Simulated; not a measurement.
In plane-wave PAW PBEsol, CoMo in the rock salt structure (Fm-3m) relaxes to a = 4.799 Å. Co has 6 nearest neighbours from 2.40 Å (octahedral). Its formation energy from the elements is 0.79 eV/atom, with no fitted shifts.

Electronic character: metallic (no gap). Gap from PBEsol with spin–orbit coupling: none (metallic). The magnetic state found is non-magnetic (starting moments vanished).

An equation-of-state fit gives a bulk modulus of 232 GPa. The relaxed-ion elastic constants in GPa are C11 = 317, C12 = 190, C44 = -24.7. The highest mode at Γ lies at 140 cm⁻¹.

The start of the workflow was typed in or built on a structure type; neither database checked (COD, Materials Project) lists it. Whether it is the stable phase at ambient conditions was not checked. Symmetry was held in the PBEsol relaxation. At this level the phase is mechanically unstable. The workflow began spin-polarised and lost its moments. Its formation energy is positive at this level, so this hypothetical phase is also unstable against decomposition into the elements. As this level gives no gap, shear constants depend on the k-mesh and smearing (Fermi–Dirac, 0.1 eV here). As this level gives no gap, phonon frequencies hold no LO–TO term and depend on the k-mesh and smearing (Fermi–Dirac, 0.1 eV here). The references are the lowest solids computed at this level, not always the standard phases. Spin–orbit coupling is left out wherever it is not named.

Potentials: the earlier of the program's two PAW sets. The files were generated under PBE; for other functionals the program regenerates the frozen cores, and for LDA and PBEsol the local potential too.
